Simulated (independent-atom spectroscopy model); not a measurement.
Model calculation of the angle-resolved photoelectron peak ratio of a uniform film on a substrate, with effective attenuation lengths from TPP-2M inelastic mean free paths (nominal band gaps) corrected for elastic scattering by the single-scattering albedo, Dirac-Hartree-Slater cross sections, magic-angle geometry in the dipole approximation. Angles are from the surface normal. Film ZrO₂ (5.61 g/cm³) on GaAs (5.32 g/cm³), photon energy 1486.7 eV, peaks O 1s (film) and Ga 2p3/2 (substrate).

Attenuation lengths: 1.57 nm for the film peak in the film, 0.745 nm for the substrate peak in the film and 0.826 nm in the substrate.

Q: The model is R = R∞·[1 − exp(−d/(L_f cos θ))]/exp(−d/(L_s cos θ)), with L_f and L_s the lengths of the film and substrate peaks in the film, and R∞ = 0.6429 the ratio of the two bulk signals. How thick is the film?

```tsv
emission angle (°)	film/substrate ratio
0	0.239
10	0.244
20	0.261
30	0.294
40	0.353
45	0.400
50	0.466
55	0.564
```

A: d = 0.39 nm. At normal emission 1 − exp(−d/L_f) = 0.220 and exp(−d/L_s) = 0.592, which gives R ≈ 0.239.
